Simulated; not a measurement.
WGe$_{2}$N$_{4}$:
```xyz
7
Lattice="3.0224 0.0000 0.0000 -1.5112 2.6175 0.0000 0.0000 0.0000 41.0000" Properties=species:S:1:pos:R:3 pbc="T T F"
N      0.0000     1.7450    16.7913
Ge     1.5112     0.8725    17.4058
N      1.5112     0.8725    19.2829
W      0.0000     0.0000    20.5000
N      1.5112     0.8725    21.7171
Ge     1.5112     0.8725    23.5942
N      0.0000     1.7450    24.2087
```
Free-standing layer in the xy plane with vacuum along z and no interaction between images.

Relaxed with PBE. Special points in fractions of this cell's reciprocal vectors: Γ (0.000, 0.000, 0.000); M (0.500, 0.000, 0.000); K (0.333, 0.333, 0.000).

### Question
List the band energies nearest the valence-band maximum at these points for the unnamed program at the PBE level (PAW).

### Answer
In eV from the valence-band maximum; about four levels below and three above (degenerate sets whole), none deeper than 8.9 eV; points with the same levels are listed once.

```csv
k,below,above
Γ,-2.87 -2.87 -2.17 -0.06,1.79 1.82 2.91 2.91
M,-3.09 -2.60 -2.23 -1.21,2.23 2.67 3.09
K,-3.24 -2.78 -2.61 -0.60,1.25 3.56 4.40
```

Space group P-6m2 (MA2Z4 (prismatic core, outer Z over the empty site)-type). The layer was typed in or built on a layer type; whether it exists free-standing was not checked. The cell was relaxed with PBE under the symmetry of its start; its stability against distortions is not shown here. The run is not spin-polarised. Spin–orbit coupling is left out wherever it is not named.

Potentials: the later of the program's two PAW sets.
